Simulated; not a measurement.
Na:
```xyz
2
Lattice="3.6177 0.0000 0.0000 -1.8089 3.1330 0.0000 0.0000 0.0000 6.0009" Properties=species:S:1:pos:R:3 pbc="T T T"
Na     0.0000     2.0887     1.5002
Na     1.8089     1.0443     4.5007
```

Relaxed with PBE+D3(BJ). Special points in fractions of this cell's reciprocal vectors: Γ (0.000, 0.000, 0.000); M (0.500, 0.000, 0.000); K (0.333, 0.333, 0.000); A (0.000, 0.000, 0.500); L (0.500, 0.000, 0.500); H (0.333, 0.333, 0.500).

Problem. List the band energies nearest the Fermi level at these points for DFT-PBE+D3(BJ) with PAW potentials.

Solution. In eV from the Fermi level; about four levels below and three above (degenerate sets whole), none deeper than 8.9 eV; … stands for higher levels left out; points with the same levels are listed once.

| k | below | above |
|---|---|---|
| Γ | -3.46 | 0.49 0.96 10.61 10.61 |
| M | – | 0.27 0.45 3.96 |
| K | – | 1.38 1.66 1.66 |
| A | -2.39 -2.39 | 5.65 5.65 … |
| L | – | 1.12 1.12 1.67 1.67 |
| H | – | 2.21 2.21 2.34 2.34 |

Space group P6_3/mmc (hcp (Mg type)). The workflow started from a Materials Project entry (that database holds measured and hypothetical structures alike); the Crystallography Open Database files this formula in space group No. 194, but the cells were not matched. It is not the phase usual at ambient conditions (space group No. 229). Symmetry was held in the PBE+D3(BJ) relaxation; whether a distortion lowers the energy is not shown. The pairwise dispersion correction was not fitted to metals.

Potentials: the later of the program's two PAW sets.
